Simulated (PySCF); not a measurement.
## C4H5NO (SMILES C=C1C=NCO1): values from several kinds of calculation

**Molecular properties.** Dipole moment: 0.47 D (B3LYP/def2-TZVP, PySCF) [1]. Dipole moment: 0.33 D (PBE/def2-TZVP, PySCF) [1]. Highest occupied level: -6.49 eV (B3LYP/def2-TZVP, PySCF) [1]. Highest occupied level: -5.55 eV (PBE/def2-TZVP, PySCF) [1]. Mean static polarisability: 59.2 bohr³ (B3LYP/def2-TZVP, PySCF) [1]. Mean static polarisability: 60.4 bohr³ (PBE/def2-TZVP, PySCF) [1]. Orbital gap: 4.98 eV (B3LYP/def2-TZVP, PySCF) [1]. Orbital gap: 3.32 eV (PBE/def2-TZVP, PySCF) [1].

[1] gas phase, geometry ωB97X-D3(BJ)/def2-SVP.

Each value carries the errors of the level beside it; levels differ from row to row.
